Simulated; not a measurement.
Monolayer Cu (flat honeycomb-type, P6/mmm in the vacuum cell, 2 atoms) under equal strain ε along x and y, atoms relaxed, PBE (plane waves, PAW). Strained cells keep size and symmetry, so buckling is not allowed; words on stability below refer to the unstrained layer.

| ε (%) | tension xx (N/m) |
|---|---|
| -4 | -2.75 |
| -2 | -1.20 |
| 0 | 0.00 |
| 2 | 0.91 |
| 4 | ? |

**Question.** Fit the shown tensions and predict the withheld one.

**Answer.** A parabola gives σ = 0.01 + 52.9ε + (-400)ε² N/m, whose slope estimates C11 + C12. At ε = 0.04 that is 1.49 N/m. The run itself gave 1.61 N/m.

The layer was typed in or built on a layer type; whether it exists free-standing was not checked. It is flat by the symmetry kept. The PBE relaxation kept the symmetry of its start. At this level the flat layer is dynamically unstable (imaginary phonons). No spin polarisation was allowed.

Potentials: the later of the program's two PAW sets.
